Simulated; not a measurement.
ZnInGaO$_{4}$ in space group R3m (No. 160; Pearson symbol hR7) under volume change, the unnamed program at the r²SCAN level (PAW), shape and atoms relaxed at each volume.

```tsv
V (Å³/atom)	E − E(relaxed) (meV/atom)	P (GPa)	gap on the k-mesh (eV)
10.599	62.9	20.95	2.14
10.948	26.4	12.79	2.02
11.298	6.2	5.87	1.89
11.647	0.0	0.00	1.77
11.997	___	___	___
12.346	21.2	-9.21	1.55
12.695	___	___	___
```

**Question.** Some entries are withheld; supply them.

**Answer.** 
- 12.695, E − E(relaxed) (meV/atom): 45.3
- 12.695, P (GPa): -12.79
- 12.695, gap on the k-mesh (eV): 1.44
- 11.997, E − E(relaxed) (meV/atom): 5.6
- 11.997, P (GPa): -4.99
- 11.997, gap on the k-mesh (eV): 1.65

**Question.** What does a third-order Birch–Murnaghan fit give for V₀, B₀ and B′?

**Answer.** V₀ = 11.65 Å³/atom, B₀ = 180 GPa, B′ = 4.5.

**Question.** How does the gap respond to pressure near equilibrium?

**Answer.** dE_g/d ln V ≈ -3.9 eV, so dE_g/dP = −(dE_g/d ln V)/B₀ ≈ 22 meV/GPa (for the gap sampled on this mesh).

The cell is an ordered model, with Zn and Ga in separate layers; in the real compound they share one site at random. It was relaxed with r²SCAN under the symmetry of its start. Spin–orbit coupling is left out wherever it is not named.

Potentials: the earlier of the program's two PAW sets. The files were generated under PBE; for other functionals the program regenerates the frozen cores, and for LDA and PBEsol the local potential too.
